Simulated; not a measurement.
Given:

LiTaO₃:
```yaml
crystal:
  lattice:
    - [2.56838, 1.48286, 4.60019]
    - [-2.56838, 1.48286, 4.60019]
    - [0.00000, -2.96571, 4.60019]
  atoms:
    - { symbol: Li, position: [0.28272, 0.28272, 0.28272] }
    - { symbol: Li, position: [0.78272, 0.78272, 0.78272] }
    - { symbol: Ta, position: [0.99972, 0.99972, 0.99972] }
    - { symbol: Ta, position: [0.49972, 0.49972, 0.49972] }
    - { symbol: O, position: [0.61569, 0.22495, 0.86511] }
    - { symbol: O, position: [0.22495, 0.86511, 0.61569] }
    - { symbol: O, position: [0.86511, 0.61569, 0.22495] }
    - { symbol: O, position: [0.11569, 0.36511, 0.72495] }
    - { symbol: O, position: [0.72495, 0.11569, 0.36511] }
    - { symbol: O, position: [0.36511, 0.72495, 0.11569] }
```

This is the r²SCAN-relaxed structure. x, y and z are the axes in which the lattice vectors are written.

Problem. All from r²SCAN (plane waves, PAW), unless another level is named. Predict the Young's modulus.

Solution. 226 GPa.

Problem. Predict the highest zone-centre frequency (without LO–TO term).

Solution. 917 cm^-1.

Problem. Give the piezoelectric stress constants (proper, relaxed ions, C/m²).

Solution. e15 = e24 = 2.93, e16 = e21 = -2.09, e22 = 2.09, e31 = e32 = 0.02, e33 = 1.69.

Problem. Predict the elastic constants (relaxed ions, GPa).

Solution. C11 = 242, C12 = 53.5, C13 = 84.8, C14 = -7.4, C33 = 285, C44 = 95.5.

Space group R3c. The r²SCAN relaxation kept the symmetry of its start; of distortions, only those at the zone centre were tested. No spin polarisation was allowed. Spin–orbit coupling is left out wherever it is not named.

Potentials: the later of the program's two PAW sets.
